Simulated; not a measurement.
Question: Cu3Se2 in space group P-42_1m (No. 113; Cu on 2a, Cu on 4e, Se on 4e) is relaxed with DFT-r²SCAN with PAW potentials. What lattice parameters of the conventional cell result?

Answer: a = 6.329 Å, c = 4.326 Å.

Question: Give the free coordinates with the occupied sites.

Answer: In one choice of origin and axes:

```json
[
 {"atom": "Cu", "site": "2a", "symmetry": "-4..", "x": "0.0000", "y": "0.0000", "z": "0.0000"},
 {"atom": "Cu", "site": "4e", "symmetry": "..m", "x": "0.3546", "y": "0.1454", "z": "0.2399"},
 {"atom": "Se", "site": "4e", "symmetry": "..m", "x": "0.7301", "y": "0.2301", "z": "0.2645"}
]
```

Question: Is it a metal or does it have a gap at this level?

Answer: No gap at this level.

The first step of the workflow began from a Materials Project structure, measured or hypothetical; the Crystallography Open Database files this formula in space group No. 113, but the cells were not matched. Its standing as an ambient phase is unchecked. The cell was relaxed with r²SCAN under the symmetry of its start; whether a distortion lowers the energy is not shown. No spin polarisation was allowed. Scalar-relativistic: spin–orbit coupling is off unless named, which matters more the heavier the elements.

Potentials: the later of the program's two PAW sets.
